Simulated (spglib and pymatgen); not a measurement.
**SrBrF: one structure**

```cif
data_Br2F2Sr2
_chemical_formula_sum 'Sr2 Br2 F2'
_space_group_name_H-M_alt 'P4/nmm :1'
_space_group_IT_number 129
_space_group_name_Hall 'P 4ab 2ab -1ab'
_cell_length_a 4.22393
_cell_length_b 4.22393
_cell_length_c 7.38159
_cell_angle_alpha 90.000
_cell_angle_beta 90.000
_cell_angle_gamma 90.000
loop_
_space_group_symop_operation_xyz
  'x, y, z'
  '-y+1/2, x+1/2, z'
  '-x, -y, z'
  'y+1/2, -x+1/2, z'
  'x+1/2, -y+1/2, -z'
  '-y, -x, -z'
  '-x+1/2, y+1/2, -z'
  'y, x, -z'
  '-x+1/2, -y+1/2, -z'
  'y, -x, -z'
  'x+1/2, y+1/2, -z'
  '-y, x, -z'
  '-x, y, z'
  'y+1/2, x+1/2, z'
  'x, -y, z'
  '-y+1/2, -x+1/2, z'
loop_
_atom_site_label
_atom_site_type_symbol
_atom_site_symmetry_multiplicity
_atom_site_Wyckoff_symbol
_atom_site_fract_x
_atom_site_fract_y
_atom_site_fract_z
_atom_site_occupancy
Sr1 Sr 2 c 0.50000 0.00000 0.18490 1
Br1 Br 2 c 0.00000 0.50000 0.35105 1
F1 F 2 a 0.00000 0.00000 0.00000 1
```

**Question.** Compute the powder pattern for Co Kα radiation (λ = 1.79026 Å).

**Answer.** Simulated powder pattern, Co Kα, λ = 1.79026 Å (kinematic, ideal powder, no thermal factors, no anomalous dispersion; the 30 strongest lines at most, above 1 %, up to 2θ = 90°):

```json
[
 {"2θ (°)": "28.07", "d (Å)": "3.691", "I/Imax (%)": "11", "hkl": "(002)"},
 {"2θ (°)": "28.26", "d (Å)": "3.666", "I/Imax (%)": "2.1", "hkl": "(101)"},
 {"2θ (°)": "34.88", "d (Å)": "2.987", "I/Imax (%)": "67", "hkl": "(110)"},
 {"2θ (°)": "37.58", "d (Å)": "2.779", "I/Imax (%)": "100", "hkl": "(102)"},
 {"2θ (°)": "37.73", "d (Å)": "2.769", "I/Imax (%)": "5.5", "hkl": "(111)"},
 {"2θ (°)": "45.35", "d (Å)": "2.322", "I/Imax (%)": "31", "hkl": "(112)"},
 {"2θ (°)": "49.80", "d (Å)": "2.126", "I/Imax (%)": "7.1", "hkl": "(103)"},
 {"2θ (°)": "50.15", "d (Å)": "2.112", "I/Imax (%)": "39", "hkl": "(200)"},
 {"2θ (°)": "58.03", "d (Å)": "1.845", "I/Imax (%)": "1.1", "hkl": "(004)"},
 {"2θ (°)": "58.46", "d (Å)": "1.833", "I/Imax (%)": "6.1", "hkl": "(202)"},
 {"2θ (°)": "63.92", "d (Å)": "1.691", "I/Imax (%)": "19", "hkl": "(104)"},
 {"2θ (°)": "64.33", "d (Å)": "1.682", "I/Imax (%)": "42", "hkl": "(212)"},
 {"2θ (°)": "69.53", "d (Å)": "1.570", "I/Imax (%)": "6.7", "hkl": "(114)"},
 {"2θ (°)": "73.37", "d (Å)": "1.498", "I/Imax (%)": "4.6", "hkl": "(213)"},
 {"2θ (°)": "73.65", "d (Å)": "1.493", "I/Imax (%)": "12", "hkl": "(220)"},
 {"2θ (°)": "74.65", "d (Å)": "1.476", "I/Imax (%)": "1.6", "hkl": "(005)"},
 {"2θ (°)": "80.20", "d (Å)": "1.390", "I/Imax (%)": "1.9", "hkl": "(204)"},
 {"2θ (°)": "80.57", "d (Å)": "1.384", "I/Imax (%)": "2.7", "hkl": "(222)"},
 {"2θ (°)": "84.16", "d (Å)": "1.336", "I/Imax (%)": "12", "hkl": "(310)"},
 {"2θ (°)": "85.12", "d (Å)": "1.323", "I/Imax (%)": "2.2", "hkl": "(115)"},
 {"2θ (°)": "85.39", "d (Å)": "1.320", "I/Imax (%)": "18", "hkl": "(214)"},
 {"2θ (°)": "85.76", "d (Å)": "1.316", "I/Imax (%)": "10", "hkl": "(302)"}
]
```

Structure: Materials Project mp-23024, relaxed with DFT. (spglib and pymatgen; tolerance 0.01 Å.)
